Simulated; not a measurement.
TePb$_{2}$Se:
```xyz
4
Lattice="2.2471 1.2974 7.3322 -2.2471 1.2974 7.3322 0.0000 -2.5948 7.3322" Properties=species:S:1:pos:R:3 pbc="T T T"
Te     0.0000     0.0000    10.9983
Pb     0.0000     0.0000    16.3788
Pb     0.0000     0.0000     5.6178
Se     0.0000     0.0000     0.0000
```

Relaxed with r²SCAN. Special points in fractions of this cell's reciprocal vectors: Γ (0.000, 0.000, 0.000); T (0.500, 0.500, 0.500); H2 (0.812, 0.188, 0.500); H0 (0.500, -0.188, 0.188); L (0.500, 0.000, 0.000); S0 (0.344, -0.344, 0.000); S2 (0.656, 0.000, 0.344); F (0.500, 0.000, 0.500).

### Question
List the band energies nearest the valence-band maximum at these points for r²SCAN with spin–orbit coupling (plane waves, PAW).

### Answer
In eV from the valence-band maximum; about four levels below and three above (degenerate sets whole), none deeper than 8.9 eV; points with the same levels are listed once.

```csv
k,below,above
Γ,-0.75 -0.75 0.00 0.00,0.17 0.17 1.58 1.58
T,-0.82 -0.82 -0.75 -0.75,1.44 1.44 1.66 1.66
H2,-1.40 -1.40 -1.35 -1.35,2.12 2.12 2.37 2.37
L,-1.97 -1.97 -1.80 -1.80,2.74 2.74 2.83 2.83
S0,-1.78 -1.78 -0.71 -0.71,1.52 1.52 2.63 2.63
F,-1.05 -1.05 -0.02 -0.02,0.16 0.16 1.57 1.57
```

Space group R-3m. The workflow started from a Materials Project entry (that database holds measured and hypothetical structures alike); the Crystallography Open Database copy checked does not list it. With Te and Se taken as one species the cell has the higher symmetry Fm-3m, so it may be an ordered model of a mixed-site phase. Whether it is the stable phase at ambient conditions was not checked. The r²SCAN relaxation kept the symmetry of its start; its stability against distortions is not shown here.

Potentials: the later of the program's two PAW sets.
